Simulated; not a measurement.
SiSn (CsCl type, Pm-3m) at seven volumes, PBEsol in a plane-wave PAW code, scaled uniformly. One row is withheld.

| V (Å³/atom) | P (GPa) |
|---|---|
| 18.585 | 8.67 |
| 19.198 | 5.27 |
| 19.811 | 2.41 |
| 20.423 | 0.00 |
| 21.036 | ? |
| 21.649 | -3.62 |
| 22.262 | -5.01 |

Q: Fit the shown pressures and predict the withheld one.

A: Third-order Birch–Murnaghan: P = (3/2)B₀(x^(7/2) − x^(5/2))[1 + (3/4)(B′ − 4)(x − 1)] with x = (V₀/V)^(2/3). Least squares on the six rows gives V₀ = 20.429 Å³/atom, B₀ = 72.31 GPa, B′ = 5.02. At V = 21.036, x = 0.9807 and P = -1.97 GPa. The run itself gave -1.95 GPa.

The cell is a constructed one: a structure type filled with these elements; neither database checked (COD, Materials Project) lists it. Its standing as an ambient phase is unchecked. The cell was relaxed with PBEsol under the symmetry of its start. The computed C₁₁ − C₁₂ is slightly negative (about -2 GPa), which hints at a shear instability, but shear constants of metals depend on k-mesh and smearing, and a value this near zero doesn't settle it. Spin–orbit coupling is left out wherever it is not named.

Potentials: the later of the program's two PAW sets.
